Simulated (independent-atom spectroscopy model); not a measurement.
## X-ray reflectivity of VO₂ / Ni / TaN / MgF₂ / Si

Calculated: specular X-ray reflectivity by Parratt recursion with Névot-Croce roughness and Henke factors; no beam divergence or background; θ is the grazing angle of incidence, not 2θ. Photon energy 8047.8 eV; layers from the top.

```tsv
layer	density (g/cm³)	thickness (nm)	roughness of its top (nm)
VO₂	3.95	2.81	0.12
Ni	7.76	24.4	0.94
TaN	13.99	12.2	0.73
MgF₂	2.89	1.74	0.53
Si	2.33	substrate	0.58
```

```
θ (°)  log₁₀ R
 0.07    -0.01
 0.09    -0.01
 0.11    -0.01
 0.13    -0.01
 0.15    -0.02
 0.17    -0.02
 0.19    -0.02
 0.21    -0.03
 0.23    -0.03
 0.25    -0.03
 0.27    -0.04
 0.29    -0.04
 0.31    -0.05
 0.33    -0.06
 0.35    -0.08
 0.37    -0.13
 0.39    -0.49
 0.41    -0.41
 0.43    -0.27
 0.45    -0.50
 0.47    -0.76
 0.49    -0.59
 0.51    -0.67
 0.53    -1.10
 0.55    -2.01
 0.57    -2.01
 0.59    -2.35
 0.61    -3.03
 0.63    -1.89
 0.65    -1.66
 0.67    -1.75
 0.69    -1.94
 0.71    -1.92
 0.73    -1.82
 0.75    -1.89
 0.77    -2.16
 0.79    -2.63
 0.81    -2.82
 0.83    -2.76
 0.85    -3.05
```

The reflectivity stays below one half from 0.45° on. Away from its ends the grid shows 5 minima deeper than 0.02 in log₁₀ R, and log₁₀ R is -3.1 at 0.85°.
